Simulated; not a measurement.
MgSe:
```cif
data_MgSe
_chemical_formula_sum 'Se1 Mg1'
_space_group_name_H-M_alt 'P 1'
_space_group_IT_number 1
_cell_length_a 4.20510
_cell_length_b 4.20510
_cell_length_c 4.20510
_cell_angle_alpha 60.000
_cell_angle_beta 60.000
_cell_angle_gamma 60.000
loop_
_space_group_symop_operation_xyz
  'x, y, z'
loop_
_atom_site_label
_atom_site_type_symbol
_atom_site_fract_x
_atom_site_fract_y
_atom_site_fract_z
_atom_site_occupancy
Se1 Se 0.75000 0.75000 0.75000 1
Mg1 Mg 0.00000 0.00000 0.00000 1
```

Relaxed with r²SCAN.

Q: Give the optical modes at the zone centre with their infrared and Raman activity from DFPT, plane-wave PAW r²SCAN.

A: Transverse frequencies, without the LO–TO term; a row sums one degenerate level.

```tsv
ω (cm⁻¹)	degeneracy	IR ((D/Å)²/amu)	Raman (Å⁴/amu)	activity	symmetry
273	3	13.36	6.3	IR+Raman	T2
```

Q: How high does the top mode go among those that the LO–TO term moves?

A: 342 cm⁻¹ for q along x.

Space group F-43m (zinc blende). The cell is a constructed one: a structure type filled with these elements; the Crystallography Open Database copy checked does not list it. COD files the formula under space group No. 225, so this cell is another polymorph or a model. Its standing as an ambient phase is unchecked. The cell was relaxed with r²SCAN under the symmetry of its start; phonons on a q-mesh show no instability.

Potentials: the later of the program's two PAW sets.
